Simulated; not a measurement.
The end point of a relaxation of Hf. Space group P6₃/mmc (No. 194), hcp (Mg type). Computed with r2SCAN (plane waves to 500 eV, PAW, scalar-relativistic).

Space group P6₃/mmc (No. 194); a = b = 3.198 Å, c = 5.047 Å, α = β = 90.00°, γ = 120.00°

```
atom  site  symmetry       x       y       z
----  ----  --------  ------  ------  ------
Hf      2c      -6m2  0.3333  0.6667  0.2500
```

```json
{
  "volume_per_atom": "22.35 Å³",
  "density": "13.26 g/cm³",
  "band_gap": "zero (metallic)",
  "Density of states at the Fermi level": "about 0.57 states/eV/atom (0.05 eV Fermi–Dirac broadening, 17×17×9 k-mesh)",
  "shortest_distances": "Hf–Hf 3.13 Å",
  "k-mesh": "17×17×9"
}
```

Band energies at high-symmetry points (eV from the Fermi level; labels of this space group; no spin-orbit coupling), from −5 eV up to 0.9 eV:

| point | energies |
|---|---|
| Γ | -3.86 0.46 |
| M | -3.51 -2.88 -2.34 -1.01 |
| K | -2.21 -1.97 -1.97 -1.59 0.43 0.43 |
| A | 0.15 0.15 |
| L | -3.55 -3.55 -1.03 -1.03 |
| H | -1.76 -1.76 -1.59 -1.59 -0.33 -0.33 |

No spin polarisation in the result.

The run could not lose the symmetry of its start.

It was reached from a disturbed copy of a I4/mmm (No. 139) cell (AFLOW prototype A_tI2_139_a (A_a)), against which it lies -0.18 eV/atom.
